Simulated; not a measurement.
Input and command of a plane-wave DFT calculation:

```yaml
crystal:
  lattice:
    - [0.0, -3.1403841767, -3.1403841767]
    - [-3.1403841767, 0.0, -3.1403841767]
    - [3.1403841767, 3.1403841767, -6.2807683534]
  atoms:
    - { symbol: In, position: [0.0, 0.0, 0.0] }
    - { symbol: In, position: [0.5, 0.5, 0.5] }
    - { symbol: Ru, position: [0.25, 0.25, 0.25] }
    - { symbol: Ru, position: [0.75, 0.75, 0.75] }
    - { symbol: Ru, position: [0.625, 0.625, 0.125] }
    - { symbol: Ru, position: [0.125, 0.125, 0.625] }
    - { symbol: Ru, position: [0.875, 0.875, 0.375] }
    - { symbol: Ru, position: [0.375, 0.375, 0.875] }
basis:
  ecutwfc: 420
kpoints:
  mp_grid: { grid: [6, 6, 6] }
hamiltonian:
  xc: pbe
scf:
  occupations: { method: gaussian, width: 0.1 }
output:
  forces: true
  stress: true
  eigenvalues: true
```

```bash
dft run input.yaml --threads 1 --pin off --max-ram 2560MiB --backend cpu --events-out ev --progress --plain --runs-dir out
```

Processor: Arm Neoverse V1, 1 thread, on a host shared with other jobs.

Problem. How long does it run, and how much memory does it take?

Solution. About 17 s on 1 thread of Arm Neoverse V1, on a shared host, peak memory 0.51 GiB. It solves 74 bands at 32 k points (the mesh reduced by the symmetry that the task leaves, which can be less than the crystal's) with about 2437 plane waves, in 6 SCF iterations.
